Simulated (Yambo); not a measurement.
Yambo run on Cd$_{2}$TeS (space group P3m1, No. 156). The wavefunctions are norm-conserving PBE (stringent potentials; Quantum ESPRESSO, 120 Ry, scalar-relativistic) ones on a 3×3×2 mesh (35 occupied bands); a = b = 4.348 Å, c = 7.140 Å, α = β = 90.00°, γ = 120.00°.

Yambo input:

```
rim_cut
gw0
dyson
el_el_corr
HF_and_locXC
ppa
em1d
RandQpts= 1000000
RandGvec= 1 Ry
EXXRLvcs= 120 Ry
VXCRLvcs= 480 Ry
Chimod= "HARTREE"
% BndsRnXp
 13 | 416 |
%
NGsBlkXp= 12 Ry
% LongDrXp
 1.0 | 1.0 | 1.0 |
%
PPAPntXp= 27.2114 eV
% GbndRnge
 1 | 224 |
%
GTermKind= "BG"
DysSolver= "n"
ExtendOut
% QPkrange
 1 | 1 | 35 | 36 |
%
```

k points by index: 1 = Γ.

Resulting energies as the program prints them:

```
#    K-point    Band    Eo [eV]    E [eV]    E-Eo [eV]    Vxc [eV]    Vnlxc [eV]    Sc|Eo [eV]    Sc|E [eV]    dSc/dw|Eo [eV]    Re(Z)    Im(Z)
#
    1    35    0.000000    -0.694264    -0.694264    -14.41149    -16.60912    1.324625    1.503361    -7.004535    0.795282    -0.001406
    1    36    0.102922    0.097414    -0.005508    -11.06414    -7.218735    -3.852213    -3.850914    -6.549103    0.806010    -0.001366
```
(The two width columns are left out.) Convergence of these settings isn't established.

Spin-orbit coupling is not included.

Geometry relaxed with PBEsol.

The structure is a Materials Project entry; no match was found in the copy of COD used, and its stability was not checked.
